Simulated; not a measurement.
**Calculated 119Sn Mössbauer parameters for Sr₄SnN₄**

Cell: a Materials Project structure (computed, not necessarily an observed phase).

Space group P-1 (No. 2); a = 6.4723, b = 6.5340, c = 9.6390 Å, α = 71.38°, β = 79.42°, γ = 67.90°.

| site | Wyckoff | site symmetry | x | y | z |
| --- | --- | --- | --- | --- | --- |
| Sr1 | 2i | 1 | 0.7706 | 0.5772 | 0.1761 |
| Sr3 | 2i | 1 | 0.7416 | 0.2302 | 0.9813 |
| Sr5 | 2i | 1 | 0.7290 | 0.4884 | 0.5695 |
| Sr7 | 2i | 1 | 0.2322 | 0.9567 | 0.6062 |
| Sn | 2i | 1 | 0.7151 | 0.8483 | 0.7567 |
| N11 | 2i | 1 | 0.9797 | 0.7002 | 0.6085 |
| N13 | 2i | 1 | 0.8923 | 0.8327 | 0.9262 |
| N15 | 2i | 1 | 0.5137 | 0.6299 | 0.8057 |
| N17 | 2i | 1 | 0.4935 | 0.8208 | 0.3671 |

One atom of each set is listed.

Method: Kohn–Sham DFT, r2SCAN, plane waves and PAW, scalar-relativistic, 500 eV cutoff, Γ-centred 5×5×3 k-points, Fermi–Dirac smearing 0.02 eV.

Isomer shifts (against SnO₂) follow from the electron density at the nucleus, δ = α(ρ − ρ₀), with α = 0.093 mm s⁻¹ a₀³ and ρ₀ = 183072.84 a₀⁻³ from a line fitted to 8 measured compounds at this level of theory (rms miss 0.14 mm/s). ΔE_Q = ½eQV_zz(1 + η²/3)^½ with Q = -0.132 b for the 23.9 keV state.

(1) Where do the absorption lines lie?

Answers

(1) Sn (2 atoms a cell): δ = 1.01, |ΔE_Q| = 0.42 mm/s, a doublet at 0.81 and 1.22 mm/s.

Without spin–orbit coupling (the program notes it for Sn) the gradients can shift by some per cent, and by up to a factor of two, as the program warns. With these PAW files V_zz is typically within 2 to 3 % of all-electron values, but misses above 10 % occur on Sn.

The run took 3.7 min of wall time (3.7 min of CPU time) and 1.8 GiB at its peak, on 1 thread of Arm Neoverse V2 (aarch64; 8 cores open to the job, memory cap 2.5 GiB, no GPU), a shared host with a load of 1.0 a core.
